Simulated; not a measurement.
A starting guess for InGa$_{3}$Sb$_{3}$As:

```yaml
crystal:
  lattice:
    - [4.30381, 0.00000, 0.00000]
    - [0.00000, 4.30381, 0.00000]
    - [0.00000, 0.00000, 12.17300]
  atoms:
    - { symbol: In, position: [0.00000, 0.00000, 0.00000] }
    - { symbol: As, position: [0.50000, 0.00000, 0.12389] }
    - { symbol: Ga, position: [0.50000, 0.50000, 0.24852] }
    - { symbol: Sb, position: [0.00000, 0.50000, 0.37389] }
    - { symbol: Ga, position: [0.00000, 0.00000, 0.49926] }
    - { symbol: Sb, position: [0.50000, 0.00000, 0.62463] }
    - { symbol: Ga, position: [0.50000, 0.50000, 0.75000] }
    - { symbol: Sb, position: [0.00000, 0.50000, 0.87537] }
```

Task: What pressure and largest force component does PBEsol (plane waves, PAW) find here?

Result: 1.1 GPa and 1.42 eV/Å.

Task: Cell and atoms are relaxed under the start's symmetry. What changes?

Result: The volume grows by 1.1 % and the energy changes by -34 meV/atom; space group Pmm2. Structure at the end of this first relaxation, on a coarse k-mesh:
```yaml
crystal:
  lattice:
    - [4.33085, 0.00000, 0.00000]
    - [0.00000, 4.30955, 0.00000]
    - [0.00000, 0.00000, 12.20848]
  atoms:
    - { symbol: In, position: [0.00000, 0.00000, 0.01308] }
    - { symbol: As, position: [0.50000, 0.00000, 0.13760] }
    - { symbol: Ga, position: [0.50000, 0.50000, 0.24556] }
    - { symbol: Sb, position: [0.00000, 0.50000, 0.36983] }
    - { symbol: Ga, position: [0.00000, 0.00000, 0.49525] }
    - { symbol: Sb, position: [0.50000, 0.00000, 0.61970] }
    - { symbol: Ga, position: [0.50000, 0.50000, 0.74564] }
    - { symbol: Sb, position: [0.00000, 0.50000, 0.86888] }
```

The start of the workflow was typed in or built on a structure type; neither database checked (COD, Materials Project) lists it. Whether it is the stable phase at ambient conditions was not checked. The PBEsol relaxation kept the symmetry of its start; its stability against distortions is not shown here. Spin–orbit coupling is left out wherever it is not named.

Potentials: the earlier of the program's two PAW sets. The files were generated under PBE; for other functionals the program regenerates the frozen cores, and for LDA and PBEsol the local potential too.
